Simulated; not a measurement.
Wires are cut from relaxed bulk BP (P6_3mc, not its usual structure, 11.76 Å³/atom, gap on the mesh 1.08 eV); atoms and period are relaxed, and energies count from that bulk. Caps count from half an H2 molecule.

These are results of DFT PBE, scalar-relativistic, plane waves, PAW, not measurements.

Cutoff 420 eV, Gaussian smearing of 0.05 eV, energies at zero smearing, symmetry of each start kept, no spin polarisation.

```tsv
start	atoms	k mesh	excess energy (eV per host atom)	line energy (eV/Å)	period (Å)	gap on the mesh (eV)	highest filled level or Fermi level under vacuum (eV)
[001] wire, 6 host atoms a period with H caps	16	1×1×6	0.010	0.011	5.489	4.75	6.25
[001] wire, 8 host atoms a period with H caps	20	1×1×6	0.067	0.099	5.404	4.28	5.96
[001] wire, 14 host atoms a period with H caps	28	1×1×6	0.009	0.023	5.389	3.71	5.59
```

Each run keeps its start's symmetry and one magnetic start, so lower states can exist.

Run times: 4 timed runs behind this (PBE cell relaxation; inputs of 4 to 28 atoms) took 6.1 s to 2.1 min of wall time each, on 4 threads of various AMD EPYC, Arm Neoverse and Intel Xeon processors. The machines were shared with other jobs. The program was a development build.
